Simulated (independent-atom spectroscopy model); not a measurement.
Electron backscattering and penetration of Tb₃FeB₇

Material: Tb₃FeB₇, density 8.015 g/cm³ (from a DFT-relaxed cell). Monte Carlo simulation with 6000 electron tracks, free-atom Dirac elastic cross sections and the Joy-Luo stopping power; no straggling, secondaries or channelling.

Beam tilt 45° from the normal.

```tsv
beam (keV)	backscatter coefficient	mean exit energy / beam energy	depth holding 99 % of tracks (nm)	median deposition depth (nm)	radius holding 90 % of exits (nm)
10	0.47	0.76	370	100	210
20	0.49	0.77	1100	310	640
30	0.50	0.78	2200	590	1200
```

Run: 1.6 s of CPU time on 1 thread of Intel(R) Xeon(R) Processor @ 2.60GHz (shared host), peak memory 0.87 GiB.
